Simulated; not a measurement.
KHgAs in space group P6_3/mmc (No. 194; K on 2a, Hg on 2d, As on 2c) at seven volumes, PBE in a plane-wave PAW code, shape and atoms relaxed at each. One row is withheld.

```json
[
 {"V (Å³/atom)": "28.604", "P (GPa)": "2.35"},
 {"V (Å³/atom)": "29.547", "P (GPa)": "1.45"},
 {"V (Å³/atom)": "30.490", "P (GPa)": "0.68"},
 {"V (Å³/atom)": "31.433", "P (GPa)": "0.00"},
 {"V (Å³/atom)": "32.376", "P (GPa)": "?"},
 {"V (Å³/atom)": "33.319", "P (GPa)": "-1.08"},
 {"V (Å³/atom)": "34.262", "P (GPa)": "-1.51"}
]
```

Q: Fit the shown pressures and predict the withheld one.

A: P = (3/2)B₀(x^(7/2) − x^(5/2))[1 + (3/4)(B′ − 4)(x − 1)] with x = (V₀/V)^(2/3). Least squares on the six rows gives V₀ = 31.439 Å³/atom, B₀ = 20.7 GPa, B′ = 3.84. At V = 32.376, x = 0.9806 and P = -0.57 GPa. The run itself gave -0.58 GPa.

The workflow started from a Materials Project entry (that database holds measured and hypothetical structures alike); the Crystallography Open Database files this formula in space group No. 194, but the cells were not matched. Its standing as an ambient phase is unchecked. The PBE relaxation kept the symmetry of its start; of distortions, only those at the zone centre were tested. Spin–orbit coupling is left out wherever it is not named.

Potentials: the later of the program's two PAW sets.
